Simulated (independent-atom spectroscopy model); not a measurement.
## X-ray reflectivity of Bi₂Se₃ / MoS₂ / GaAs

Model calculation of the specular X-ray reflectivity by Parratt recursion with Névot-Croce roughness and Henke factors; no beam divergence or background; θ is the grazing angle of incidence, not 2θ. Photon energy 8047.8 eV; layers from the top.

```tsv
layer	density (g/cm³)	thickness (nm)	roughness of its top (nm)
Bi₂Se₃	5.88	43.8	0.63
MoS₂	4.66	6.32	0.79
GaAs	5.32	substrate	0.91
```

```
θ (°)  log₁₀ R
 0.07    -0.02
 0.09    -0.02
 0.11    -0.03
 0.13    -0.03
 0.15    -0.04
 0.17    -0.05
 0.19    -0.06
 0.21    -0.07
 0.23    -0.08
 0.25    -0.10
 0.27    -0.13
 0.29    -0.18
 0.31    -0.32
 0.33    -0.64
 0.35    -0.83
 0.37    -1.10
 0.39    -1.23
 0.41    -1.33
 0.43    -1.55
 0.45    -1.64
 0.47    -1.68
 0.49    -1.83
 0.51    -1.98
 0.53    -2.02
 0.55    -2.07
 0.57    -2.19
 0.59    -2.30
 0.61    -2.35
 0.63    -2.40
 0.65    -2.48
 0.67    -2.57
 0.69    -2.65
 0.71    -2.70
 0.73    -2.74
 0.75    -2.79
 0.77    -2.90
 0.79    -2.98
 0.81    -3.00
 0.83    -3.01
 0.85    -3.10
 0.87    -3.22
 0.89    -3.26
 0.91    -3.23
 0.93    -3.28
 0.95    -3.40
 0.97    -3.50
 0.99    -3.48
 1.01    -3.48
 1.03    -3.56
 1.05    -3.69
```

The reflectivity stays below one half from 0.31° on. Away from its ends the grid shows 2 minima deeper than 0.02 in log₁₀ R, and log₁₀ R is -3.7 at 1.05°.
